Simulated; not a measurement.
AlRu:
Space group Fm-3m (No. 225); a = 4.9298 Å, b = 4.9298 Å, c = 4.9298 Å, α = 90.00°, β = 90.00°, γ = 90.00°

```csv
atom,site,symmetry,x,y,z
Ru,4a,m-3m,0.0000,0.0000,0.0000
Al,4b,m-3m,0.5000,0.5000,0.5000
```
(The calculation used a cell of 2 atoms; values per cell refer to that cell.)

Relaxed with PBEsol.

### Question
Decompose the optical modes at the zone centre into irreducible representations, and say which are infrared and Raman allowed.

### Answer
Point group m-3m: Γ_opt = T1u. Infrared: T1u. Raman: none.

### Question
Assign frequencies (DFPT, plane-wave PAW PBEsol).

### Answer
T1u 335 cm⁻¹.

The start of the workflow was typed in or built on a structure type; neither database checked (COD, Materials Project) lists it. COD files the formula under space group No. 221, so this cell is another polymorph or a model. Its standing as an ambient phase is unchecked. The PBEsol relaxation kept the symmetry of its start. At this level the phase is mechanically unstable. No spin polarisation was allowed. Its formation energy is positive at this level, so the cell may be metastable or incomplete. As this level gives no gap, phonon frequencies hold no LO–TO term and depend on the k-mesh and smearing (Fermi–Dirac, 0.1 eV here).

Potentials: the earlier of the program's two PAW sets. The files were generated under PBE; for other functionals the program regenerates the frozen cores, and for LDA and PBEsol the local potential too.
